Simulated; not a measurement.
Ge (diamond)

```yaml
crystal:
  lattice:
    - [0.00000, 5.62196, 5.62196]
    - [2.81098, 2.81098, 5.62196]
    - [2.81098, 2.81098, 0.00000]
  atoms:
    - { symbol: Ge, position: [0.00000, 0.00000, 0.00000] }
    - { symbol: Ge, position: [0.50000, 0.00000, 0.00000] }
    - { symbol: Ge, position: [0.00000, 0.25000, 0.25000] }
    - { symbol: Ge, position: [0.50000, 0.25000, 0.25000] }
```

A phonon eigenvector at X = (0.5, 0.5, 0.0) is frozen into this cell: atom i moves by Q times the vector below, so Q is the largest atomic displacement, in Å. The cell is held. It is one choice among 2 degenerate patterns. (q is in reciprocal vectors of the primitive cell; the cell shown is doubled to hold the pattern.)

| atom | x | y | z |
|---|---|---|---|
| Ge1 | 0.000 | 1.000 | 0.000 |
| Ge2 | 0.000 | -1.000 | 0.000 |
| Ge3 | 1.000 | 0.000 | 0.000 |
| Ge4 | -1.000 | 0.000 | 0.000 |

Calculation: LDA (plane waves to 420 eV, PAW, scalar-relativistic). k mesh 10×10×10 (Γ-centred), Fermi-Dirac smearing 0.05 eV. E stands for the smeared free energy. With partly filled bands, energies and forces of such displacements shift with the k mesh and the smearing. Ge was relaxed with its symmetry unable to fall. The relaxation of Ge began in C2/m and ended in this group. ΔE is measured from the undisplaced structure. The last digit holds for this mesh only.

| Q (Å) | ΔE (meV/cell) |
|---|---|
| -0.1000 | 28.64 |
| -0.0833 | 19.87 |
| -0.0667 | 12.70 |
| -0.0500 | 7.14 |
| -0.0333 | withheld |
| -0.0167 | 0.79 |
| 0.0000 | 0.00 |
| 0.0167 | 0.79 |
| 0.0333 | withheld |
| 0.0500 | 7.14 |
| 0.0667 | 12.70 |
| 0.0833 | 19.87 |
| 0.1000 | 28.64 |

Problem. Fit an even polynomial form (powers 2, 4) to the given rows and predict ΔE at Q = -0.0333.

Solution. Least squares on the 11 given rows: ΔE = (2853)·Q² + (1171)·Q⁴, in meV/cell with Q in Å; root-mean-square residual 0.011 meV/cell. At -0.0333 the fit gives 3.17 meV/cell; the calculation gives 3.17 meV/cell, the same to the digits shown. The quadratic term alone would give 3.16 meV/cell.

(A displaced cell: forces are minus the slopes of the energy, force constants its curvatures, and phonons follow from these.)
